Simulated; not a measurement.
GeMo in space group P6_3/mmc (No. 194; Mo on 4f, Ge on 2a, Ge on 2d) under volume change, HSE06 (plane waves, PAW), shape and atoms relaxed at each volume.

```csv
V (Å³/atom),E − E(relaxed) (meV/atom),P (GPa)
14.337,(withheld),(withheld)
14.794,9.2,6.64
15.252,0.0,-0.01
15.709,(withheld),(withheld)
16.167,31.2,-10.01
```

Task: Complete the blanks.

Result: 
- 15.709, E − E(relaxed) (meV/atom): 8.3
- 15.709, P (GPa): -5.65
- 14.337, E − E(relaxed) (meV/atom): 39.1
- 14.337, P (GPa): 14.47

Task: What does a third-order Birch–Murnaghan fit give for V₀, B₀ and B′?

Result: V₀ = 15.25 Å³/atom, B₀ = 200 GPa, B′ = 5.2. The fit runs across a change of cell shape: c grows with volume up to 16.05 Å at 15.709 Å³/atom, then drops to 15.91 Å at 16.167 Å³/atom while a lengthens from 3.01 to 3.06 Å. B₀ and B′ therefore don't describe a single smooth branch.

A made-up cell: these elements were put on the sites of a structure type; neither database checked (COD, Materials Project) lists it. Its standing as an ambient phase is unchecked. The HSE06 relaxation kept the symmetry of its start; whether a distortion lowers the energy is not shown. The run is not spin-polarised. The hybrid run found no gap, on a coarse k-mesh.

Potentials: the later of the program's two PAW sets.
